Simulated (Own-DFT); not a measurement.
# An alloy series: diamond-structure SiGe

All numbers below are calculated, not measured. They come from Own-DFT, an in-house plane-wave density functional program, since retired, whose code no person has reviewed. Each row is one single-point run on a periodic cell that was not relaxed, without spin or spin-orbit coupling.

Settings of every run: PBE; PseudoDojo norm-conserving scalar-relativistic files; cutoff 42 hartree; 5 x 5 x 5 k mesh centred on Gamma; Fermi-Dirac smearing of 0.1 eV.

Known limits, some of them of some rows only: forces on such cells failed a check on a denser k mesh; forces on such cells moved up to 12 meV/angstrom on a denser k mesh; forces on such cells passed a denser k mesh, each cell not checked; stress not checked against mesh or cutoff.

Each cell has 16 atoms, with Ge and Si placed at random on their shared sites; x is the share of Ge. Lattice constants follow the straight line between measured values of the end members, and atoms start on the ideal sites of that lattice. Every atom was also moved at random, by a Gaussian of width 0.03 Å on each axis. u is the rms move along one axis. dE is the free energy for each Ge or Si site above the straight-line part, a + b x, of the fit below.

| x | cell | u (Å) | volume (Å³/atom) | P (GPa) | dE (meV/site) |
|---|---|---|---|---|---|
| 0.125 | Ge2Si14 | 0.0334 | 20.340 | 2.23 | 18.5 |
| 0.125 | Ge2Si14 | 0.0238 | 20.340 | 2.07 | -1.2 |
| 0.125 | Ge2Si14 | 0.0240 | 20.340 | 2.11 | 2.6 |
| 0.125 | Ge2Si14 | 0.0327 | 20.340 | 2.26 | 9.9 |
| 0.250 | Ge4Si12 | 0.0292 | 20.659 | 2.40 | 16.5 |
| 0.250 | Ge4Si12 | 0.0295 | 20.659 | 2.42 | 19.9 |
| 0.250 | Ge4Si12 | 0.0257 | 20.659 | 2.28 | 9.4 |
| 0.250 | Ge4Si12 | 0.0321 | 20.659 | 2.52 | 25.6 |
| 0.500 | Ge8Si8 | 0.0300 | 21.306 | 2.71 | 19.1 |
| 0.500 | Ge8Si8 | 0.0329 | 21.306 | 2.85 | 30.1 |
| 0.500 | Ge8Si8 | 0.0292 | 21.306 | 2.73 | 20.8 |
| 0.500 | Ge8Si8 | 0.0342 | 21.306 | 2.87 | 29.7 |
| 0.750 | Ge12Si4 | 0.0279 | 21.966 | ? | ? |
| 0.875 | Ge14Si2 | 0.0269 | 22.302 | 3.54 | 6.0 |
| 0.875 | Ge14Si2 | 0.0341 | 22.302 | 3.59 | 10.4 |
| 0.875 | Ge14Si2 | 0.0324 | 22.302 | 3.69 | 17.5 |
| 0.875 | Ge14Si2 | 0.0283 | 22.302 | 3.64 | 11.1 |

## Worked fit

Fit E = a + b x + W x (1 - x) + k (u² - 0.03²) to the rows shown. It gives W = 93 ± 16 meV/site and k = 26 ± 5 eV/Å², with a scatter of 3.7 meV/site. Part of W is bond strain that relaxing the atoms would remove. The pressures follow P = 2.02 + 1.26 x + 0.64 x² GPa, with a scatter of 0.09.

## Withheld member

Question: what pressure and dE should the cell at x = 0.750 give?

The fits give 3.3 GPa and 14 meV/site. The calculation gave 3.29 GPa and 20.0 meV/site.
